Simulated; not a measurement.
ZrO2:
```xyz
12
Lattice="5.3245 0.0000 0.0000 0.0000 5.0983 0.0000 0.0000 0.0000 5.1277" Properties=species:S:1:pos:R:3 pbc="T T T"
Zr     0.1622     3.7437     3.8457
Zr     5.1623     1.3546     1.2818
Zr     2.5001     3.7437     1.2818
Zr     2.8244     1.3546     3.8457
O      1.2012     2.3738     2.5722
O      4.1233     2.7245     0.0083
O      1.4611     2.3738     0.0083
O      3.8634     2.7245     2.5722
O      1.9402     4.7678     3.0992
O      3.3843     0.3306     0.5353
O      0.7220     4.7678     0.5353
O      4.6025     0.3306     3.0992
```

Relaxed with PBE. Special points in fractions of this cell's reciprocal vectors: Γ (0.000, 0.000, 0.000); X (0.500, 0.000, 0.000); S (0.500, 0.500, 0.000); Y (0.000, 0.500, 0.000); Z (0.000, 0.000, 0.500); U (0.500, 0.000, 0.500); R (0.500, 0.500, 0.500); T (0.000, 0.500, 0.500).

### Question
List the band energies nearest the valence-band maximum at these points for DFT-PBE with PAW potentials.

### Answer
In eV from the valence-band maximum; about four levels below and three above (degenerate sets whole), none deeper than 8.9 eV; points with the same levels are listed once.

| k | below | above |
|---|---|---|
| Γ | -0.76 -0.25 -0.12 0.00 | 4.36 4.37 4.61 |
| X | -0.65 -0.65 -0.40 -0.40 | 4.49 4.49 4.86 4.86 |
| S | -0.69 -0.69 -0.46 -0.46 | 4.20 4.20 4.43 4.43 |
| Y | -0.70 -0.40 -0.17 -0.13 | 3.87 4.27 4.37 |
| Z | -0.37 -0.37 -0.25 -0.25 | 4.01 4.01 4.51 4.51 |
| U | -0.67 -0.67 -0.67 -0.67 | 4.46 4.46 4.46 4.46 |
| R | -0.81 -0.81 -0.81 -0.81 | 4.06 4.06 4.06 4.06 |
| T | -0.89 -0.89 -0.36 -0.36 | 3.96 3.96 4.23 4.23 |

Space group Pca2_1. The cell was relaxed with PBE under the symmetry of its start. No spin polarisation was allowed. Spin–orbit coupling is left out wherever it is not named.

Potentials: the earlier of the program's two PAW sets.
